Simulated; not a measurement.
A run. Input:

Input:
```yaml
crystal:
  lattice:
    - [1.3947808569, 0.8052771032, 4.6138150989]
    - [-1.3947808569, 0.8052771032, 4.6138150989]
    - [0.0, -1.6105542063, 4.6138150989]
  atoms:
    - { symbol: Nb, position: [0.0, 0.0, 0.0] }
    - { symbol: Pd, position: [0.5, 0.5, 0.5] }
kpoints:
  mp_grid: { grid: [17, 17, 17] }
basis: { xc_grid: 2 }
hamiltonian:
  xc: lda
  pseudopotentials: { kind: paw }
scf:
  occupations: { method: gaussian, width: 0.1 }
relax:
  f_tol: 0.002
  max_steps: 60
  cell: { stress_tol: 0.015 }
output: { eigenvalues: true }
```

Output (shortened):

```
basis.fft_grid_basis auto: the FFT boxes are laid along the combinations [[1, 0, -1], [0, 1, -1], [0, 0, 1]] of the cell's own vectors, 2.790, 2.790 and 4.887 …
Pseudopotential: Nb, paw, valence charge 13
Pseudopotential: Pd, paw, valence charge 18
Functional definition: SPW92
Crystal: 2 atoms, lattice volume = 31.093 Å³
Basis set: ecut = 420 eV, 615 PW (Γ), FFT grids on a1−a3, a2−a3, a3, exchange–correlation on 40×40×72 points (8 copies of the dense FFT grid, shifted against one another)
Bands: 20, of which v1, the nominal top of the filled ones, is band 16 counted from 1 (15 counted from 0)
Symmetry: 12 space group operations
Space group: R-3m (ITA 166), of the structure as read, at distance tolerance 3.1e-5 Å
k-points: 489 of 4913
SCF 1 converged in 6 iterations: F = -11287.509556 eV  dr2 = 5.73e-9
relax step   1: F+E_penalty+E_count = -11287.50955588 eV  Δ(F+E_penalty+E_count) = +0.000e0 eV  max|allowed force component| = 0.0 eV/Å  Δτ_max = 0.0000 Å  P = +0.042 GPa  Ω = 31.093 Å³  (6 SCF iters, dr2 threshold 1.00e-7 eV, accepted)
Crystal: 2 atoms, lattice volume = 31.109 Å³
SCF 2 converged in 6 iterations: F = -11287.509553 eV  dr2 = 2.00e-11
relax step   2: F+E_penalty+E_count = -11287.50955339 eV  Δ(F+E_penalty+E_count) = +2.496e-6 eV  max|allowed force component| = 0.0 eV/Å  Δτ_max = 0.0000 Å  P = -0.082 GPa  Ω = 31.109 Å³  energy of the carried Pulay correction = -3.412e-6 eV  (6 SCF iters, …
Crystal: 2 atoms, lattice volume = 31.094 Å³
SCF 3 converged in 6 iterations: F = -11287.509561 eV  dr2 = 8.26e-12
relax step   3: F+E_penalty+E_count = -11287.50956094 eV  Δ(F+E_penalty+E_count) = -7.557e-6 eV  max|allowed force component| = 0.0 eV/Å  Δτ_max = 0.0000 Å  P = +0.026 GPa  Ω = 31.094 Å³  energy of the carried Pulay correction = -4.868e-7 eV  (6 SCF iters, …
Crystal: 2 atoms, lattice volume = 31.098 Å³
SCF 4 converged in 6 iterations: F = -11287.509561 eV  dr2 = 3.16e-12
relax step   4: F+E_penalty+E_count = -11287.50956067 eV  Δ(F+E_penalty+E_count) = +2.785e-7 eV  max|allowed force component| = 0.0 eV/Å  Δτ_max = 0.0000 Å  P = -0.002 GPa  Ω = 31.098 Å³  energy of the carried Pulay correction = -1.220e-6 eV  (6 SCF iters, …
Crystal: 2 atoms, lattice volume = 31.098 Å³
SCF 5 converged in 8 iterations: F = -11287.509562 eV  dr2 = 1.52e-15
relax step   5: F+E_penalty+E_count = -11287.50956183 eV  Δ(F+E_penalty+E_count) = -1.163e-6 eV  max|allowed force component| = 0.0 eV/Å  Δτ_max = 0.0000 Å  P = -0.002 GPa  Ω = 31.098 Å³  stress off target by 3.91e-3 GPa  SCF on the basis re-selected at this …
SCF converged after 8 iterations
Stability not checked: this state was not tested for a lower state beside it, because too few of the mixer's solves of this state at the end of the SCF gave a …
Free energy (F): -11287.509562 eV
Harris-Foulkes:  -11287.509562 eV  (|F-HF|=0.00e0)
Internal energy: -11287.501020 eV  (E = F + TS)
E sigma→0 (E₀):  -11287.505291 eV
Entropy (-TS):   -0.008542 eV (-4.271 meV/atom)
Fermi energy:    20.119241 eV
--- Per-component energies (eV) ---
  E_band       = -188.257066
  E_kinetic    = 912.183997
  E_local      = -2569.687200  (includes V_loc(G=0)·N_el)
  E_nonlocal   = 346.313089
  E_hartree    = 995.985389
  E_xc         = -343.948786
  E_vxc        = -426.360888  (∫ρ·V_xc dr)
  E_paw        = -6587.614785  (= ΣΔE_a)
  E_vpaw       = -442.677047  (= ΣTr[D̂ρ^β])
  E_aug_tail   = 0.000204  (compensation charges beyond the density's cutoff)
  E_ewald      = -4041.839355
  E_core_change = 1.106428  (= ΣΔE_core)
  E_smearing   = -0.008542  (= −TS)
  E_closure    =  0.000000  (closes the sum)
  Σ components = -11287.509562   (vs F -11287.509562, Δ=0.00e0)
--- Forces (eV/Å), atoms counted from 1 ---
  atom   1  Nb     0.00000000     0.00000000     0.00000000
  atom   2  Pd     0.00000000     0.00000000     0.00000000
  max |Σ_I F_I| component: 0.0 eV/Å
--- Stress (GPa, compression-positive) ---
       -0.003914       0.000000       0.000000
        0.000000      -0.003914       0.000000
        0.000000       0.000000       0.001966
  P = ⅓ Tr σ = -0.0020 GPa (-0.020 kbar)
--- Band table (eV; the first three rows and the last of 489) ---
  k-point 0: bands = ["-64.6066", "-34.5587", "-30.5507", "-30.1600", "-30.1600", "-10.7724", "-9.7604", "-9.7604", "12.7731", "14.6590", "16.7833", "16.7833", "17.7022", "17.7022", "18.0213", "20.9055", "20.9055", "21.0309", "24.1065", "24.1065"]
  k-point 1: bands = ["-64.6056", "-34.5495", "-30.5494", "-30.1693", "-30.1623", "-10.7641", "-9.8211", "-9.7738", "12.8971", "14.7526", "16.7306", "16.8513", "17.5897", "17.7075", "18.0984", "20.6416", "20.9588", "21.0170", "24.0393", "24.3842"]
  k-point 2: bands = ["-64.6026", "-34.5231", "-30.5455", "-30.1960", "-30.1689", "-10.7402", "-9.9929", "-9.8120", "13.2549", "15.0092", "16.5912", "17.0494", "17.2950", "17.7188", "18.3068", "20.1382", "20.6665", "21.3538", "23.8501", "25.0513"]
  k-point 488: bands = ["-64.6056", "-34.5562", "-30.5372", "-30.1694", "-30.1623", "-10.7981", "-9.8217", "-9.7749", "14.2107", "15.3145", "16.5519", "16.8237", "16.9612", "17.7802", "18.0383", "19.1386", "20.3315", "20.5833", "23.5034", "23.5169"]
--- Relaxed structure (4 steps of the walk, 4 accepted, 1 SCFs on fresh bases) ---
  F+E_penalty+E_count = -11287.50956183 eV   max|allowed force component| = 0.0 eV/Å   (the final SCF, on the basis selected at the relaxed cell)
  cell:  # Å, volume = 31.0984 Å³
    - [1.3946097777712625, 0.8051783306273961, 4.615742123232966]
    - [-1.3946097777712625, 0.8051783306273961, 4.615742123232966]
    - [0.0, -1.6103566612047715, 4.615742123241691]
  atoms:
    - { symbol: Nb, position: [0.0, 0.0, 0.0] }
    - { symbol: Pd, position: [0.5000000000000001, 0.5000000000000001, 0.5] }
```

Cost: roughly 60 core-seconds on shared cores.

The first step of the workflow began from a Materials Project structure, measured or hypothetical; the Crystallography Open Database copy checked does not list it. With Nb and Pd taken as one species the cell comes close to the higher symmetry Fm-3m (it is slightly stretched along the threefold axis), so it may be an ordered model of a mixed-site phase. Its standing as an ambient phase is unchecked. The cell was relaxed with LDA under the symmetry of its start; its stability against distortions is not shown here. The run is not spin-polarised. Spin–orbit coupling is left out wherever it is not named.

Potentials: the later of the program's two PAW sets.

The program is a plane-wave DFT code.
